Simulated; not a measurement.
Input:

Input:
```yaml
crystal:
  lattice:
    - [-1.5811766282, 1.5811766282, 1.5811766282]
    - [1.5811766282, -1.5811766282, 1.5811766282]
    - [1.5811766282, 1.5811766282, -1.5811766282]
  atoms:
    - { symbol: W, position: [0.0, 0.0, 0.0] }
kpoints:
  mp_grid: { grid: [18, 18, 18] }
  band_path:
    path:
      - [[0.0, 0.0, 0.0], [0.5, -0.5, 0.5], [0.0, 0.0, 0.5], [0.0, 0.0, 0.0], [0.25, 0.25, 0.25], [0.5, -0.5, 0.5]]  # Γ-H-N-Γ-P-H
      - [[0.25, 0.25, 0.25], [0.0, 0.0, 0.5]]  # P-N
    npoints: 18
hamiltonian:
  xc: r2scan
  dispersion: d4
  pseudopotentials: { kind: paw }
scf:
  n_extra_bands: 8
  convergence: { dr2_threshold: 0.0000000001 }
  occupations: { method: gaussian, width: 0.1 }
checkpoint: { write: metal.run }
output:
  forces: true
  stress: true
  eigenvalues: true
  cutoff_correction: 700 eV
  dos:
    e_range: [-15.0, 12.0]
    de: 0.05
    nscf_kmesh: { grid: [28, 28, 28] }
    projected: { site_lists: { cell: [W] } }
```

Output (shortened):

```
Pseudopotential: W, paw, valence charge 14
Functional definition: r2SCAN
Crystal: 1 atoms, lattice volume = 15.813 Å³
Basis set: ecut = 500 eV, 381 PW (Γ), exchange–correlation on 80×80×80 points (64 copies of the dense FFT grid, shifted against one another)
Bands: 15, of which v1, the nominal top of the filled ones, is band 7 counted from 1 (6 counted from 0)
Symmetry: 48 space group operations
Space group: Im-3m (ITA 229), of the structure as read, at distance tolerance 2.5e-5 Å
k-points: 195 of 5832
SCF iter   1: F=—  HF=-10397.496272 eV  |F-HF|=—  |Δ(HF+E_count)|=         —  Δρ=6.47e-3  dr2=2.37e-3  dr2_τ=5.30e-2  ethr=1.77e-3  ⟨swp⟩=5.0  Hψ=16050  notcnv=0  defer=49
preconditioner: auto → none
SCF iter   2: F=—  HF=-10397.513060 eV  |F-HF|=—  |Δ(HF+E_count)|=   1.68e-2  Δρ=3.66e-3  dr2=4.66e-4  dr2_τ=1.16e-4  ethr=1.69e-5  ⟨swp⟩=2.9  Hψ=6296  notcnv=0  defer=239
SCF iter   3: F=—  HF=-10397.513651 eV  |F-HF|=—  |Δ(HF+E_count)|=   5.91e-4  Δρ=1.01e-3  dr2=3.72e-5  dr2_τ=1.86e-5  ethr=3.33e-6  ⟨swp⟩=2.4  Hψ=3427  notcnv=0  defer=239
SCF iter   4: F=—  HF=-10397.513689 eV  |F-HF|=—  |Δ(HF+E_count)|=   3.80e-5  Δρ=4.17e-5  dr2=7.21e-8  dr2_τ=9.95e-8  ethr=2.65e-7  ⟨swp⟩=2.8  Hψ=3720  notcnv=0  defer=239
SCF iter   5: F=—  HF=-10397.513689 eV  |F-HF|=—  |Δ(HF+E_count)|=   1.19e-7  Δρ=1.21e-5  dr2=6.17e-9  dr2_τ=3.12e-9  ethr=5.15e-10  ⟨swp⟩=2.3  Hψ=3818  notcnv=0  defer=239
SCF iter   6: F=—  HF=-10397.513689 eV  |F-HF|=—  |Δ(HF+E_count)|=   1.12e-8  Δρ=2.87e-6  dr2=3.78e-10  dr2_τ=1.14e-10  ethr=4.41e-11  ⟨swp⟩=3.0  Hψ=3988  notcnv=0  defer=239
SCF iter   7: F=-10397.513689 eV  HF=-10397.513689 eV  |F-HF|=9.09e-12  |Δ(HF+E_count)|=  4.93e-10  Δρ=1.84e-7  dr2=1.77e-12  dr2_τ=1.44e-13  ethr=1.00e-12  ⟨swp⟩=9.2  Hψ=12141  notcnv=0
SCF 1 converged in 7 iterations: F = -10397.513689 eV  dr2 = 1.77e-12
NSCF: frozen V_eff on 110 k-points
NSCF: frozen V_eff on 624 k-points
SCF converged after 7 iterations
Free energy (F): -10397.513689 eV
Harris-Foulkes:  -10397.513689 eV  (|F-HF|=9.09e-12)
Internal energy: -10397.510212 eV  (E = F + TS)
E sigma→0 (E₀):  -10397.511951 eV
Entropy (-TS):   -0.003477 eV (-3.477 meV/atom)
Estimated correction to a cutoff of 700 eV: -0.003721 eV
Fermi energy:    22.525608 eV
--- Per-component energies (eV) ---
  E_band       = -95.025949
  E_kinetic    = 451.091721
  E_local      = -597.684666  (includes V_loc(G=0)·N_el)
  E_nonlocal   = 1.033211
  E_hartree    = 215.239030
  E_xc         = -249.249997
  E_vxc        = -260.179975  (∫ρ·V_xc dr)
  E_paw        = -8593.164261  (= ΣΔE_a)
  E_vpaw       = -133.185976  (= ΣTr[D̂ρ^β])
  E_aug_tail   = -0.000055  (compensation charges beyond the density's cutoff)
  E_vtau       = 13.421723  (kinetic-family band-sum trace: ∫τ·v_τ [+ j·A + Jᵃ·Aᵃ] dr)
  E_ewald      = -1623.967783
  E_disp       = -0.219463  (pairwise vdW)
  E_core_change = -0.587949  (= ΣΔE_core)
  E_smearing   = -0.003477  (= −TS)
  E_closure    =  0.000000  (closes the sum)
  Σ components = -10397.513689   (vs F -10397.513689, Δ=0.00e0)
  [band-id]    e_kinetic+e_local+e_nonlocal+2·e_hartree+e_vxc+e_vpaw+e_augmentation_tail+e_vtau = -95.025958   (vs E_band -95.025949, Δ=-9.66e-6)
--- Forces (eV/Å), atoms counted from 1 ---
  atom   1  W      0.00000000     0.00000000     0.00000000
  max |Σ_I F_I| component: 0.0 eV/Å
--- Stress (GPa, compression-positive) ---
       -0.000740       0.000000       0.000000
        0.000000      -0.000740       0.000000
        0.000000       0.000000      -0.000740
  P = ⅓ Tr σ = -0.0007 GPa (-0.007 kbar)
--- Band table (eV; the first three rows and the last of 195) ---
  k-point 0: bands = ["-53.4913", "-16.3935", "-16.3935", "-16.3935", "12.4016", "21.2369", "21.2369", "21.2369", "25.0867", "25.0867", "37.6947", "37.6947", "37.6947", "50.3629", "50.3629"]
  k-point 1: bands = ["-53.4868", "-16.4389", "-16.4075", "-16.3937", "12.5590", "21.1404", "21.2150", "21.3880", "24.9277", "25.0864", "37.8284", "37.9588", "38.0775", "48.9763", "49.8223"]
  k-point 2: bands = ["-53.4739", "-16.5681", "-16.4477", "-16.3944", "13.0135", "20.8736", "21.1225", "21.8362", "24.5847", "25.0938", "38.1629", "38.7264", "39.0488", "46.9969", "48.4594"]
  k-point 194: bands = ["-53.2298", "-17.3602", "-17.3602", "-17.3602", "16.4928", "16.4928", "27.8777", "27.8777", "27.8777", "31.1168", "31.1168", "31.1168", "39.9334", "46.3687", "46.3687"]
```

Cost: very roughly 24 core-seconds on shared cores.

The r²SCAN+D4 relaxation kept the symmetry of its start. No spin polarisation was allowed. The pairwise dispersion correction was not fitted to metals. Spin–orbit coupling is left out wherever it is not named.

Potentials: the later of the program's two PAW sets.

The program is a plane-wave DFT code.
